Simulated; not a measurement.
hypothetical GaN (space group Pm-3n)

```
GaN
1.0
    5.51311     0.00000     0.00000
    0.00000     5.51311     0.00000
    0.00000     0.00000     5.51311
Ga N
6 6
Cartesian
  1.37828   0.00000   2.75655
  4.13483   0.00000   2.75655
  2.75655   4.13483   0.00000
  2.75655   1.37828   0.00000
  0.00000   2.75655   4.13483
  0.00000   2.75655   1.37828
  1.37828   2.75655   0.00000
  4.13483   2.75655   0.00000
  0.00000   4.13483   2.75655
  0.00000   1.37828   2.75655
  2.75655   0.00000   4.13483
  2.75655   0.00000   1.37828
```

The slice is a {100} plane (indices of the conventional cell) through the point (0.750, 0.500, 0.000) (fractional), spanned by u = [100] and v = [010] in vectors of this cell: u (5.51 Å) and v (5.51 Å, at 90° to u). It covers one period; positions are fractions (u, v).

Calculation: PBEsol (plane waves to 420 eV, PAW, scalar-relativistic). k mesh 5×5×5. Inside the PAW spheres the values are not all-electron values, and peaks at nuclei hang on which shells count as valence. GaN was placed on the given prototype; in this space group it isn't among the measured cells at hand, so it is a hypothetical phase, unless it forms under other conditions; the measured ambient cells at hand have space group No. 186 or 216. GaN was relaxed with its symmetry unable to fall.

What is the valence density on the shortest Ga–N line in this plane (1.95 Å), at its minimum between the atoms?

0.73 e/Å³.

What is the ELF at the density minimum of the shortest Ga–N line in this plane (1.95 Å)?

0.4.

The ELF has a maximum in the middle third of the Ga–N line. Where, and how high?

0.85, 1.3 Å from Ga.

Sketch the electron localisation function (ELF) on this plane as a map.


```
|xxx@@#=:.:=#@@xxxxx@@#=:.:=#@@xx|
|xx%@%#=:.:=#%@%xxx@@@*-:.:-*@@@x|
|%%@@%*-...-*%@@%%@@@%=-:::-=%@@@|
|@@%%#+:...:+#%%@@@@%+-:::::-+%@@|
|@%##+-:...:-+##%@@#+-:.. ..:-+#@|
|##*+=:.   .:=+*###+-:. xxx .:-+#|
|++=-:..   ..:-=++=-::.xxxxx.::-=|
|--::..     ..::---::: xxxxx :::-|
|::..         ..::::::.xxxxx.::::|
|..             ..::::. xxx .::::|
|.               ...:::.. ..:::..|
|                 ...:::::::::...|
|                 ....:::::::....|
|                  ............. |
|                   ...........  |
|                   ...........  |
|                   ...........  |
|                  ............. |
|                 ....:::::::....|
|                 ...:::::::::...|
|.               ...:::.. ..:::..|
|..             ..::::. xxx .::::|
|::..         ..::::::.xxxxx.::::|
|--::..     ..::---::: xxxxx :::-|
|++=-:..   ..:-=++=-::.xxxxx.::-=|
|##*+=:.   .:=+*###+-:. xxx .:-+#|
|@%##+-:...:-+##%@@#+-:.. ..:-+#@|
|@@%%#+:...:+#%%@@@@%+-:::::-+%@@|
|%%@@%*-...-*%@@%%@@@%=-:::-=%@@@|
|xx%@%#=:.:=#%@%xxx@@@*-:.:-*@@@x|
|xxx@@#=:.:=#@@xxxxx@@#=:.:=#@@xx|
|xxx@@#=:.:=#@@xxxxx@@#=:.:=#@@xx|
```
Scale: ten equal steps from 0.00 (start of ' ') to 0.85 (end of '@'), in the order ' .:-=+*#%@'. Values: electron localisation function (ELF). The map has 32 points along u (one character each, u = 0 at the left) and 32 along v (v = 0 in the bottom row). Points within 0.4 Å of a nucleus are blanked (x), as the pseudised field means little there.
